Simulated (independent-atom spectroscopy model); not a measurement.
## LiCa₃RuO₆: photoelectron survey

Material: LiCa₃RuO₆, density 3.965 g/cm³ (from a DFT-relaxed cell). Simulated without chemical shifts from Dirac-Slater cross sections, dipole angular factors and TPP-2M paths; analyser transmission is flat. The TPP-2M gap parameter is set to 0, which shortens the paths if the solid is an insulator. Listed are full shells bound by more than 14 eV, with kinetic energy above 150 eV and area above 1 % of the strongest (a doublet is listed only if both partners pass the cuts on binding and kinetic energy, and then whole if its stronger partner passes 1 %); Auger lines and the 2s levels of N, O and F are left out, and shallow levels are bands in real solids.

Conditions: photon energy 1486.7 eV, 60° between source and analyser.

| binding energy (eV) | assignment | relative intensity |
| --- | --- | --- |
| 25.4 | Ca 3p | 11.5 |
| 43.2 | Ru 4p3/2 | 8.1 |
| 44.3 | Ca 3s | 8.3 |
| 46.3 | Ru 4p1/2 | 4.2 |
| 75.0 | Ru 4s | 4.0 |
| 280.0 | Ru 3d5/2 | 47.5 |
| 284.2 | Ru 3d3/2 | 32.7 |
| 346.2 | Ca 2p3/2 | 62.4 |
| 349.7 | Ca 2p1/2 | 32.0 |
| 438.4 | Ca 2s | 48.3 |
| 461.5 | Ru 3p3/2 | 40.5 |
| 483.3 | Ru 3p1/2 | 20.1 |
| 532.0 | O 1s | 100.0 |
| 586.1 | Ru 3s | 14.5 |

No peak is listed for Li: its lines are not excited, lie outside the range or fall under the cut.
